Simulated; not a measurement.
# Two states of GdMg3

```
Mg Gd
1.0
     0.00000    3.69609    3.69609
     7.39218    0.00000    7.39218
     3.69609    3.69609    0.00000
Mg Gd
6 2
Direct
  0.50000 0.25000 0.50000
  0.50000 0.75000 0.50000
  0.25000 0.12500 0.25000
  0.25000 0.62500 0.25000
  0.75000 0.37500 0.75000
  0.75000 0.87500 0.75000
  0.00000 0.00000 0.00000
  0.00000 0.50000 0.00000
```

The numbers come from plane-wave PAW DFT: r2SCAN, 500 eV, 6×3×6 Γ-centred k points, fermi-dirac occupations (width 0.0191 eV). Nothing was relaxed.

State A: Gd7 up, Gd8 up (collinear spin). State B: Gd7 up, Gd8 down (collinear spin).

Problem. Which state is lower, and how do they differ?

Solution. State B is lower by 20.6 meV an atom at zero smearing.

```
state  free energy (meV/atom)  largest moment in a small sphere (μB)  net moment (μB/cell)  gap on mesh (eV)  pressure (GPa)  largest force (eV/Å)
    A                    20.5                                   7.20                 14.65             metal            -0.9                  0.00
    B                     0.0                                   7.46                  0.00             metal            -1.0                  0.01
```

Origin: a known structure type with other elements, at an estimated volume, so it need not be a known compound. Caveats: f shells without a U or exact exchange are poorly placed.

Cost: of two timed runs behind this (inputs of 8 atoms), the shorter took 3.3 min of wall time and the longer 9.3 min, on one thread (processor not recorded). The program was a development build.
